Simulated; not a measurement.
Molecular dynamics on a 2×2×1 supercell (16 atoms) of MgSnP2 (ordering on zincblende), relaxed with r2SCAN. Forces come from PBEsol: a Langevin thermostat at fixed volume, 1700 K, steps of 1 fs. Computed, non-magnetic; the trajectory is short and the cell small, so nothing here is a converged average. The structure comes from a prototype and may be hypothetical.

```yaml
crystal:
  lattice:
    - [8.1695208016, 0.0, 0.0]
    - [0.0, 8.1695208016, 0.0]
    - [0.0, 0.0, 5.9698509217]
  atoms:
    - { symbol: Mg, position: [0.0, 0.0, 0.0] }
    - { symbol: P, position: [0.0, 0.25, 0.2485162052] }
    - { symbol: Sn, position: [0.25, 0.25, 0.5] }
    - { symbol: P, position: [0.25, 0.0, 0.7514837948] }
    - { symbol: Mg, position: [0.0, 0.5, 0.0] }
    - { symbol: P, position: [0.0, 0.75, 0.2485162052] }
    - { symbol: Sn, position: [0.25, 0.75, 0.5] }
    - { symbol: P, position: [0.25, 0.5, 0.7514837948] }
    - { symbol: Mg, position: [0.5, 0.0, 0.0] }
    - { symbol: P, position: [0.5, 0.25, 0.2485162052] }
    - { symbol: Sn, position: [0.75, 0.25, 0.5] }
    - { symbol: P, position: [0.75, 0.0, 0.7514837948] }
    - { symbol: Mg, position: [0.5, 0.5, 0.0] }
    - { symbol: P, position: [0.5, 0.75, 0.2485162052] }
    - { symbol: Sn, position: [0.75, 0.75, 0.5] }
    - { symbol: P, position: [0.75, 0.5, 0.7514837948] }
kpoints:
  mp_grid: { grid: [2, 2, 2] }
hamiltonian:
  xc: pbesol
scf:
  occupations: { method: fermi_dirac, width: 0.146 }
md:
  ensemble: nvt_langevin
  temperature: 1700
  timestep: 1.0
  n_steps: 40
  initial_velocities: maxwell_boltzmann
  seed: 2821
```

Run as `dft run input.yaml --threads 4 --pin off --max-ram 3686MiB --backend cpu --events-out ev --progress --plain --runs-dir out`. Wall time 3.8 min on 4 threads of Arm Neoverse N1, on a shared host, load about 0.9 per core; peak host memory 1.2 GiB.

```
step  t (fs)  T (K)  free energy F from step 0 (meV/atom)  kinetic energy (meV/atom)  largest force (eV/Å)
   0       0   1594                                   0.0                      206.0                  0.02
   1       1   1610                                   0.7                      208.1                  0.20
   2       2   1706                                   2.6                      220.5                  0.37
   3       3   1791                                   5.8                      231.5                  0.55
   4       4   1702                                  10.2                      220.0                  0.73
   5       5   1703                                  15.9                      220.2                  0.91
   6       6   1596                                  22.7                      206.3                  1.09
   7       7   1626                                  30.4                      210.2                  1.26
   8       8   1580                                  39.3                      204.3                  1.48
   9       9   1476                                  49.0                      190.7                  1.70
  10      10   1388                                  59.3                      179.4                  1.92
  11      11   1335                                  70.2                      172.6                  2.15
  12      12   1275                                  81.5                      164.8                  2.37
  13      13   1174                                  93.0                      151.8                  2.58
  14      14   1139                                 104.4                      147.2                  2.78
  15      15   1076                                 115.8                      139.1                  2.97
  16      16   1096                                 126.8                      141.6                  3.13
  17      17   1107                                 137.5                      143.1                  3.28
  18      18   1108                                 148.6                      143.2                  3.44
  19      19   1006                                 159.3                      130.1                  3.57
  20      20    964                                 169.0                      124.6                  3.67
  21      21    882                                 177.1                      114.0                  3.71
  22      22    905                                 183.7                      116.9                  3.70
  23      23    850                                 189.3                      109.9                  3.63
  24      24    862                                 194.1                      111.4                  3.55
  25      25    908                                 197.6                      117.3                  3.44
  26      26    891                                 199.7                      115.2                  3.31
  27      27    909                                 200.5                      117.5                  3.16
  28      28    962                                 200.1                      124.4                  3.00
  29      29   1088                                 199.2                      140.7                  2.83
  30      30   1121                                 197.8                      144.9                  2.89
  31      31   1090                                 196.3                      140.9                  2.96
  32      32   1151                                 194.9                      148.8                  3.04
  33      33   1247                                 192.9                      161.2                  3.13
  34      34   1265                                 190.4                      163.5                  3.22
  35      35   1324                                 187.7                      171.2                  3.30
  36      36   1254                                 184.8                      162.1                  3.33
  37      37   1275                                 181.6                      164.8                  3.32
  38      38   1372                                 178.4                      177.4                  3.26
  39      39   1327                                 175.2                      171.5                  3.20
  40      40   1437                                 172.3                      185.8                  3.14
```

The temperature starts at 1594 K, is lowest at step 23 (850 K, 23 fs) and ends at 1437 K. The atoms start on their lattice sites with kinetic energy alone, so much of it first passes into potential energy. By the last step the atoms have moved 0.24 Å in the root mean square, the drift of the whole cell taken out, 0.43 Å at most.

Positions (Å) and forces (eV/Å) at step 40:
```
Mg   0.066  -0.155  -0.062    -0.848  -0.313   0.412
P    0.021   1.975   1.421     0.093  -0.288  -0.912
Sn   1.951   2.070   2.958    -0.206   2.545   0.299
P    1.792   0.177   4.235     0.955  -1.736   2.436
Mg   0.029   4.128   0.172    -0.498  -0.820  -0.646
P    0.158   5.860   1.706    -1.233   1.390  -1.177
Sn   2.077   6.251   3.029     0.062  -1.087   2.044
P    1.903   4.113   4.690     1.492   0.264  -1.252
Mg   4.254   0.063   0.084    -0.799   0.547   0.010
P    3.963   2.304   1.693     1.700  -0.988  -1.095
Sn   6.279   2.137   2.895    -1.515  -1.180   1.191
P    6.049  -0.180   4.358     0.641   0.811   0.165
Mg   4.207   4.143   0.124    -1.250   0.332  -0.338
P    4.004   6.218   1.632     1.062  -0.131  -1.589
Sn   6.144   5.960   2.890    -0.009  -0.304   1.564
P    6.162   3.843   4.713     0.351   0.958  -1.112
```
